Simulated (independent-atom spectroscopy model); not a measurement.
Ion backscattering of V₅Cr₅Ge₆

Material: V₅Cr₅Ge₆, density 7.284 g/cm³ (from a DFT-relaxed cell). Calculated for a thin film: kinematic factor at the mean atomic weight, Rutherford cross section in the laboratory frame with L'Ecuyer screening, area = atoms × cross section. Energy loss, isotope splitting and nuclear resonances are left out, resolution is ideal, and atoms about as light as the ion give no peak.

Conditions: 2.3 MeV ⁴He ions, scattering angle 160°.

```csv
energy (keV),assignment,relative intensity,kinematic factor,cross section (b/sr)
1695,V,42.9,0.7368,0.543
1705,Cr,46.7,0.7414,0.592
1857,Ge,100.0,0.8073,1.06
```
